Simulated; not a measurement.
**A substitution in Th2Si**

Method: PBEsol, scalar-relativistic; spin polarisation where moments were expected; PAW, Gaussian smearing of 0.05 eV.

Th2Si was relaxed to zero pressure in the antifluorite structure, built from a prototype.

It takes space group Fm-3m (No. 225, cubic). The conventional cell has a = 6.952 Å, b = 6.952 Å, c = 6.952 Å, α = 90.00°, β = 90.00°, γ = 90.00°. Th (site symmetry -43m) is surrounded by 4 Si at 3.01 Å. Si (site symmetry m-3m) is surrounded by 8 Th at 3.01 Å. Neighbours are those within 15 % of a site's shortest distance, so a longer bond may be listed from one end only.

Results for Th2Si: a (Å) 6.952, V (Å³/atom) 28.00, shortest unlike bond (Å) 3.01, gap (eV) metal, B0 (GPa) 79, E_f (eV/atom) -0.21.

Problem. All Th is replaced by Ac and the cell relaxed again in the same space group. What comes out?

Solution. Ac2Si: a (Å) 7.427, V (Å³/atom) 34.14, shortest unlike bond (Å) 3.22, gap (eV) metal, B0 (GPa) 45, E_f (eV/atom) -0.33.

The volume changes by +21.9 %, or +6.8 % in mean length, and the shortest unlike bond by 0.21 Å. The bulk modulus goes from 78.7 to 45.0 GPa. The formation energy moves by -0.12 eV/atom, so Ac2Si is the more strongly bound against its own elements. Th has the higher nuclear charge in the same period and gives more electrons to the bonding (4 for Th, 3 for Ac), so its cell is the smaller.

Cutoffs: 420 eV for Th2Si, 600 eV for Ac2Si. Whether Th2Si and Ac2Si form in this structure isn't claimed. Spin–orbit coupling is left out, which matters for the heaviest elements here. The PAW datasets were made for PBE. E_f is the formation energy from the elements run alike, at 0 K, without zero-point energy; it is good to about 0.01 eV/atom as a calculation.

All runs used the PAW datasets of the set soft_2.

Timing: 10 of the runs behind this (PBEsol single point; inputs of 3 atoms) needed 0.89 to 17 s of wall time each (median 3.1 s), on 4 threads of Intel Xeon 6975P-C (Granite Rapids), where recorded. Launch command: `dft run input.yaml --threads 4 --pin off --max-ram 4096MiB --backend cpu --events-out ev --progress --plain --runs-dir out`. Some hosts were shared with other jobs. The program was a development build.
